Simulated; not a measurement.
**Formation energy of RaCu (CrB-type structure)**

The computed numbers are results of PBE, scalar-relativistic (no spin polarisation) in a plane-wave PAW code at 600 eV, 8×8×8 k-mesh, Gaussian smearing of 0.05 eV; PAW files: the program's generated set soft_2.

The start was a prototype's sites filled with these elements, not a measured cell.

Symmetry: Cmcm, No. 63, orthorhombic system. Conventional cell: a = 4.602 Å, b = 14.345 Å, c = 4.543 Å, α = 90.00°, β = 90.00°, γ = 90.00°. Ra (site symmetry m2m) has 6 Cu at 3.33 to 3.50 Å as nearest neighbours. Cu (site symmetry m2m) has 2 Cu at 2.51 Å as nearest neighbours. (Neighbours are counted to 15 % beyond the shortest distance.)

The elements were computed in their standard states with the same datasets, cutoff and functional (metals past bismuth relaxed, though not below 94.5 % of their measured volumes, the rest of the way estimated from pressure and bulk modulus). Absolute energies hang on the potentials; compare differences alone.

Energy of the relaxed cell (4 atoms, smearing extrapolated to zero): -43966.598 eV. Elements, in eV/atom: Ra -15358.192, Cu -6625.178.

Problem. What is the formation energy?

Solution. [-43966.598 − (2 × -15358.192 + 2 × -6625.178)] / 4 = 0.04 eV/atom, or 3 kJ per mole of atoms.

The value is for 0 K, without zero-point energy. A positive value means that this structure is unstable even against the elements at this level.

For elements this heavy, spin–orbit coupling would shift levels and gaps; it isn't included here.

Timing: the PBE single point behind this (4 atoms in its input) took 4.7 min of wall time on 2 threads (processor not recorded). The program was a development build.
